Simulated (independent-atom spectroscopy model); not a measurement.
## X-ray reflectivity of Be / Si

Model calculation of the specular X-ray reflectivity by Parratt recursion with Névot-Croce roughness and Henke factors; no beam divergence or background; θ is the grazing angle of incidence, not 2θ. Photon energy 8047.8 eV; layers from the top.

```tsv
layer	density (g/cm³)	thickness (nm)	roughness of its top (nm)
Be	1.59	4.99	0.65
Si	2.33	substrate	0.61
```

(θ (°), log₁₀ R): (0.100, 0.00), (0.150, -0.01), (0.200, -0.03), (0.250, -0.99), (0.300, -1.76), (0.350, -2.40), (0.400, -3.08), (0.450, -3.91), (0.500, -4.26), (0.550, -3.88), (0.600, -3.68), (0.650, -3.59), (0.700, -3.58), (0.750, -3.61), (0.800, -3.67), (0.850, -3.76), (0.900, -3.88), (0.950, -4.02), (1.000, -4.18), (1.050, -4.37), (1.100, -4.59), (1.150, -4.86), (1.200, -5.19), (1.250, -5.61), (1.300, -6.18), (1.350, -6.67), (1.400, -6.33), (1.450, -6.01), (1.500, -5.83), (1.550, -5.74), (1.600, -5.71), (1.650, -5.73), (1.700, -5.78), (1.750, -5.85), (1.800, -5.96), (1.850, -6.09), (1.900, -6.26), (1.950, -6.45), (2.000, -6.69), (2.050, -6.98)

The reflectivity stays below one half from 0.25° on. Away from its ends the grid shows 2 minima deeper than 0.02 in log₁₀ R, and log₁₀ R is -7.0 at 2.05°.
